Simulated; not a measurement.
Question: Each is relaxed and computed with r²SCAN (plane waves, PAW). Which is the only metal?
A. Cr2C, P4/nmm (Cr on 2a, Cr on 2c, C on 2c)
B. SiCO4, I-4 (Si on 2a, C on 2c, O on 8g)
C. BaCuSF, P4/nmm (Ba on 2c, Cu on 2b, S on 2c, F on 2a)
D. CaO, P4/nmm (Ca on 2c, O on 2a)

Answer: A, Cr2C, P4/nmm (Cr on 2a, Cr on 2c, C on 2c). Cr2C: metal; BaCuSF: gap 1.85 eV (direct); CaO: gap 4.06 eV (indirect); SiCO4: gap 7.90 eV (indirect). Spin orders computed, not proven ground states: Cr2C, P4/nmm (Cr on 2a, Cr on 2c, C on 2c) ferrimagnetic (small moments on Cr 2a, opposed to the larger ones on Cr 2c). Constructed cells (a structure type filled with these elements, in neither database checked): Cr2C, P4/nmm (Cr on 2a, Cr on 2c, C on 2c). Typed or built starts, not in the databases checked: CaO, P4/nmm (Ca on 2c, O on 2a); SiCO4, I-4 (Si on 2a, C on 2c, O on 8g). Not the usual ambient phase: CaO, P4/nmm (Ca on 2c, O on 2a). Standing as an ambient phase not checked: BaCuSF, P4/nmm (Ba on 2c, Cu on 2b, S on 2c, F on 2a). All cells were relaxed under the symmetry of their starts (and spin orders); stability against distortions was not tested throughout. Rows with no word on spin ran without spin polarisation. Scalar-relativistic: spin–orbit coupling is off unless named, which matters more the heavier the elements.

Potentials: the earlier of the program's two PAW sets. The files were generated under PBE; for other functionals the program regenerates the frozen cores, and for LDA and PBEsol the local potential too.
